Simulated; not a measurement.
# ThN in the CsCl-type structure

Level of theory: DFT, PBEsol, scalar-relativistic, no spin polarisation; plane waves to 420 eV with PAW datasets, 10×10×10 k-mesh, Gaussian smearing of 0.05 eV. The datasets are the program's generated set soft_2.

```
CELL_PARAMETERS angstrom
3.09659 0.00000 0.00000
0.00000 3.09659 0.00000
0.00000 0.00000 3.09659
ATOMIC_POSITIONS crystal
Th 0.00000 0.00000 0.00000
N 0.50000 0.50000 0.50000
```

The start was a prototype's sites filled with these elements. The Crystallography Open Database lists the compound in space group Fm-3m (rock salt), so this is a trial structure.

Path: Γ–X–M–Γ–R–X | R–M, with Γ = (0.000, 0.000, 0.000), X = (0.000, 0.500, 0.000), M = (0.500, 0.500, 0.000), R = (0.500, 0.500, 0.500) in reciprocal vectors of the calculation's cell.

Q: Is it a metal or an insulator, and if it has a gap, where are the band edges on this path?

A: A metal: bands cross the Fermi level.

Bands as a text map, energy in eV from the Fermi level (dashes), each leg drawn with the same width:
```
  5.57 |       **         **          *    *    *    
  5.14 |     **   * *  ***      *       *        *   
  4.71 |  * *        **    *   * **      *        ***
  4.29 |****  *****************        * ***      ***
  3.86 | * ***  ** *  * *  ** **        * *    ******
  3.43 |****      **** *   **** **********  *****    
  3.00 |    ***************    * *     *****   ******
  2.57 |        ****    **      *  ****   * **** *   
  2.14 | ********* ****** *** *** *   *** **   ******
  1.71 |***    ******* **  *****       *****       * 
  1.29 |   *  *   **  * ***      *      **       *  *
  0.86 |    **   *                      *            
  0.43 |    * * *  *            *         *       *  
  0.00 |-------*--*-*--****--------------*-*---------
 -0.43 |   *     *   **                            **
 -0.86 |                  *    *          *          
 -1.29 |      ***          *               *         
 -1.71 |***  *             ****                      
 -2.14 | ****              **                        
 -2.57 |*** *        *** ** ****        **         **
 -3.00 |  *  ** *********        *        *        **
 -3.43 |       ******* *        *      *  **      *  
 -3.86 |   *        *      *   *                  *  
 -4.29 |           *    *         *     **       *   
 -4.71 |    *     *      **      *     * *           
 -5.14 |                              * *       *    
 -5.57 |     *   *                    *   *          
 -6.00 |      ***                 **   *   *   *     
        Γ      X      M      Γ      R      XR       M
```

The calculation's cell holds 17 valence electrons, an odd number. Without magnetic order each band takes two, so one stays part-filled and the crystal must be a metal. (Only strong correlation, outside this picture, could make a Mott insulator of it.) A formal count (Th⁴⁺, N³⁻) leaves 1 electron a formula unit beyond the anions' closed shells. It goes into the bands above the anion p states, which fits the metal found.

Spin–orbit coupling, which matters for such heavy elements, is left out. Spin polarisation wasn't tried.

The PBEsol single point behind this (2 atoms in its input) took 2.7 s on 4 threads (processor not recorded). The program was a development build.
